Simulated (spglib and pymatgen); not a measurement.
## HgBr2 in Cmc2₁

Space group Cmc2₁ (No. 36); a = 4.7305 Å, b = 6.8541 Å, c = 12.7855 Å, α = β = γ = 90.00°

| atom | site | symmetry | x | y | z |
|---|---|---|---|---|---|
| Hg | 4a | m.. | 0.0000 | 0.3347 | 0.0002 |
| Br | 4a | m.. | 0.0000 | 0.3910 | 0.3729 |
| Br | 4a | m.. | 0.0000 | 0.0596 | 0.1270 |

Question: Expand the sites to the full conventional cell.

Answer: 12 atoms, in fractional coordinates:

```tsv
atom	x	y	z
Hg	0.0000	0.3347	0.0002
Hg	0.0000	0.6653	0.5002
Hg	0.5000	0.1653	0.5002
Hg	0.5000	0.8347	0.0002
Br	0.0000	0.3910	0.3729
Br	0.0000	0.6090	0.8729
Br	0.5000	0.1090	0.8729
Br	0.5000	0.8910	0.3729
Br	0.0000	0.0596	0.1270
Br	0.0000	0.9404	0.6270
Br	0.5000	0.4404	0.6270
Br	0.5000	0.5596	0.1270
```

The structure is the DFT-relaxed one (GGA, GGA+U or r2SCAN) of Materials Project entry mp-23292. (spglib and pymatgen; tolerance 0.01 Å.)
